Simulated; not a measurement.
The relaxed structure here is a generated cell of AlCu: the first start was made by placing the elements on the sites of a structure type, and the end was not matched to a known phase here, so it may be hypothetical.

One starting cell of AlCu (a generated cell, AlCu built in the AFLOW prototype AB_cF8_225_a_b (B1, as in NaCl)) was relaxed twice with the program (plane waves, PAW, scalar-relativistic): with PBEsol at 420 eV and with PBE at 420 eV. The PBEsol result:

```xyz
2
Lattice="0.0000 2.4913 2.4913 2.4913 0.0000 2.4913 2.4913 2.4913 0.0000" Properties=species:S:1:pos:R:3 pbc="T T T"
Cu     0.0000     0.0000     0.0000
Al     2.4913     2.4913     2.4913
```

| quantity | PBEsol | PBE |
|---|---|---|
| space group | Fm-3m | Fm-3m |
| volume (Å³/atom) | 15.46 | [?] |
| a (Å) | 4.983 | [?] |
| gap (eV, no spin-orbit coupling) | 0.00 | [?] |

Question: What does PBE give for the same quantities?

Answer: 
- volume (Å³/atom), PBE: 16.10
- a (Å), PBE: 5.050
- gap (eV, no spin-orbit coupling), PBE: 0.00

Both levels end in the same structure; PBE's volume is 4.1 % larger. Neither column is exact.

No spin polarisation in the result.

The run could not lose the symmetry of its start, so the end can be a saddle point.

All atoms sit on sites fixed by symmetry, so only the cell could relax.

The program is a code for electronic structure.
